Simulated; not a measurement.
Task: AlV₂C in space group P6_3/mmc (No. 194; Al on 2c, V on 4f, C on 2a) is relaxed with DFT-PBEsol with PAW potentials. What lattice parameters of the conventional cell result?

Result: a = 2.879 Å, c = 13.022 Å.

Task: Give the free coordinates with the occupied sites.

Result: In one choice of origin and axes:

| atom | site | symmetry | x | y | z |
|---|---|---|---|---|---|
| Al | 2c | -6m2 | 0.3333 | 0.6667 | 0.2500 |
| V | 4f | 3m. | 0.6667 | 0.3333 | 0.0851 |
| C | 2a | -3m. | 0.0000 | 0.0000 | 0.0000 |

Task: Is it a metal or does it have a gap at this level?

Result: No gap at this level.

Symmetry was held in the PBEsol relaxation; of distortions, only those at the zone centre were tested. The run is not spin-polarised.

Potentials: the earlier of the program's two PAW sets. The files were generated under PBE; for other functionals the program regenerates the frozen cores, and for LDA and PBEsol the local potential too.
